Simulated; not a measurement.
**Question.** RuS2 in space group Pa-3 (No. 205; Ru on 4a, S on 8c) is relaxed with the unnamed program at the r²SCAN level (PAW). What lattice parameters of the conventional cell result?

**Answer.** a = 5.633 Å.

**Question.** Give the free coordinates with the occupied sites.

**Answer.** In one choice of origin and axes:

```
atom  site  symmetry       x       y       z
----  ----  --------  ------  ------  ------
Ru      4a      .-3.  0.0000  0.0000  0.0000
S       8c       .3.  0.3879  0.3879  0.3879
```

**Question.** Is it a metal or does it have a gap at this level?

**Answer.** A gap of 0.89 eV, indirect.

The cell was relaxed with r²SCAN under the symmetry of its start. The run is not spin-polarised. Spin–orbit coupling is left out wherever it is not named.

Potentials: the earlier of the program's two PAW sets.
